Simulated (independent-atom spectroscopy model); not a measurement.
## X-ray reflectivity of Sn / GaAs

Simulated: specular X-ray reflectivity by Parratt recursion with Névot-Croce roughness and Henke factors; no beam divergence or background; θ is the grazing angle of incidence, not 2θ. Photon energy 10000 eV; layers from the top.

```csv
layer,density (g/cm³),thickness (nm),roughness of its top (nm)
Sn,7.17,7.52,0.37
GaAs,5.32,substrate,0.73
```

(θ (°), log₁₀ R): (0.100, -0.02), (0.150, -0.04), (0.200, -0.07), (0.250, -0.25), (0.300, -0.61), (0.350, -0.94), (0.400, -1.30), (0.450, -1.71), (0.500, -2.15), (0.550, -2.49), (0.600, -2.61), (0.650, -2.62), (0.700, -2.65), (0.750, -2.74), (0.800, -2.88), (0.850, -3.08), (0.900, -3.30), (0.950, -3.52), (1.000, -3.66), (1.050, -3.71), (1.100, -3.73), (1.150, -3.76), (1.200, -3.83), (1.250, -3.93), (1.300, -4.06), (1.350, -4.21), (1.400, -4.35), (1.450, -4.45), (1.500, -4.52), (1.550, -4.57), (1.600, -4.62), (1.650, -4.68), (1.700, -4.77), (1.750, -4.86), (1.800, -4.97), (1.850, -5.07), (1.900, -5.16), (1.950, -5.24), (2.000, -5.31), (2.050, -5.38), (2.100, -5.45), (2.150, -5.53), (2.200, -5.61), (2.250, -5.70), (2.300, -5.79), (2.350, -5.87), (2.400, -5.95), (2.450, -6.03), (2.500, -6.11), (2.550, -6.19)

The reflectivity stays below one half from 0.3° on. Away from its ends the grid shows no minima deeper than 0.02 in log₁₀ R, and log₁₀ R is -6.2 at 2.55°.
